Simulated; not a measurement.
From formation energies to a reaction energy: BeCd2S2

Level of theory: DFT PBE, scalar-relativistic, plane waves, PAW. All cells share a 420 eV cutoff and Γ-centred k meshes spaced at most about 0.3 Å⁻¹ (about 0.25 or finer for metals, 2π included). No spin polarisation.

Energies over the elements count from the elements' standard structures at the same level, with no fitted energy shifts.

All energies are static (0 K, no zero-point motion). Weakly bound directions are ill-defined at this level, which has no dispersion term (BeCd2S2 P-6m2). The reference form of S is held partly by dispersion forces, which this level lacks.

A trial structure of BeCd2S2 (reached from: Sr2ZnAs2 type (P-6m2); relaxed: space group P-6m2 (No. 187), a = 3.534 Å, c = 12.060 Å) has a formation energy of -0.168 eV/atom. At its composition the lowest mixture among the elements and 4 reference phases computed alike (others may be missing) consists of these:

```tsv
phase	source	ΔE_f (eV/atom)
Cd (solid)	element	-0.006
BeS (F-43m)	COD	-1.070
CdS (P6_3mc)	COD	-0.660
```

The lowest database cell of Cd (-0.006) lies slightly below the reference, hence the non-zero entry.

Task: Write the balanced decomposition and find its energy per atom, per formula unit and per mole of formula units.

Result: Balancing Be, Cd and S gives BeCd2S2 → Cd + BeS + CdS. The left side holds 5 atoms, and the products take 1/5 (Cd), 2/5 (BeS) and 2/5 (CdS) of them. The mixture therefore lies at 1/5 × (-0.006) + 2/5 × (-1.070) + 2/5 × (-0.660) = -0.693 eV/atom. The reaction energy is -0.693 − (-0.168) = -0.525 eV/atom. Times 5 atoms that is -2.625 eV per BeCd2S2, and times 96.485 it is -253 kJ per mole of BeCd2S2. Decomposition is downhill, so the trial structure is unstable against this mixture.
